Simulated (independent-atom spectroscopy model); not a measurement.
**X-ray reflectivity of Zr / SiO₂ / TiN / Fe / Si**

Simulated: specular X-ray reflectivity by Parratt recursion with Névot-Croce roughness and Henke factors; no beam divergence or background; θ is the grazing angle of incidence, not 2θ. Photon energy 17479.3 eV; layers from the top.

```csv
layer,density (g/cm³),thickness (nm),roughness of its top (nm)
Zr,6.17,1.7,0.57
SiO₂,1.93,6.55,0.57
TiN,4.88,6.77,0.74
Fe,7.43,21.2,0.43
Si,2.33,substrate,0.53
```

(θ (°), log₁₀ R): (0.060, -0.01), (0.070, -0.01), (0.080, -0.01), (0.090, -0.01), (0.100, -0.01), (0.110, -0.02), (0.120, -0.03), (0.130, -0.04), (0.140, -0.06), (0.150, -0.09), (0.160, -0.11), (0.170, -0.15), (0.180, -0.30), (0.190, -1.11), (0.200, -1.49), (0.210, -1.17), (0.220, -1.81), (0.230, -1.94), (0.240, -1.34), (0.250, -1.33), (0.260, -1.73), (0.270, -2.30), (0.280, -1.72), (0.290, -1.47), (0.300, -1.53), (0.310, -1.88), (0.320, -2.76), (0.330, -3.16), (0.340, -2.51), (0.350, -2.58), (0.360, -3.17), (0.370, -2.98), (0.380, -2.42), (0.390, -2.26), (0.400, -2.38), (0.410, -2.81), (0.420, -3.16), (0.430, -2.69), (0.440, -2.45), (0.450, -2.48)

The reflectivity stays below one half from 0.19° on. Away from its ends the grid shows 6 minima deeper than 0.02 in log₁₀ R, and log₁₀ R is -2.5 at 0.45°.
